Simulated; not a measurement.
BN:
```
CELL_PARAMETERS angstrom
      1.25036     0.72190     3.43024
     -1.25036     0.72190     3.43024
      0.00000    -1.44380     3.43024
ATOMIC_POSITIONS crystal
  B  0.83341 0.83341 0.83341
  N  0.16659 0.16659 0.16659
```

Relaxed with r²SCAN. Special points in fractions of this cell's reciprocal vectors: Γ (0.000, 0.000, 0.000); T (0.500, 0.500, 0.500); H2 (0.804, 0.196, 0.500); H0 (0.500, -0.196, 0.196); L (0.500, 0.000, 0.000); S0 (0.348, -0.348, 0.000); S2 (0.652, 0.000, 0.348); F (0.500, 0.000, 0.500).

Q: List the band energies nearest the valence-band maximum at these points for r²SCAN in a plane-wave PAW code.

A: In eV from the valence-band maximum; up to three levels below and two above (degenerate sets whole), none deeper than 8.9 eV; … stands for higher levels left out; points with the same levels are listed once.

```tsv
k	below	above
Γ	-4.46 -1.36 -1.36	5.37 …
T	-6.30 -1.38 -1.38	10.58 …
H2	-8.27 -7.24 -0.38	5.38 13.01 …
L	-4.27 -0.68	5.83 10.55 …
S0	-8.23 -7.43 -0.15	5.24 12.94 …
F	-4.32 -1.22	4.79 10.59 …
```

Space group R3m. The start was a generated cell of the α-GeTe structure type; it relaxed, without a dispersion correction, to flat honeycomb layers 3.43 Å apart, stacked as in rhombohedral boron nitride, a known layered phase. It is not the phase usual at ambient conditions, hexagonal boron nitride (space group No. 194). The r²SCAN relaxation kept the symmetry of its start; whether a distortion lowers the energy is not shown. The volume moved by 69 % from the start of the relaxation.

Potentials: the later of the program's two PAW sets.
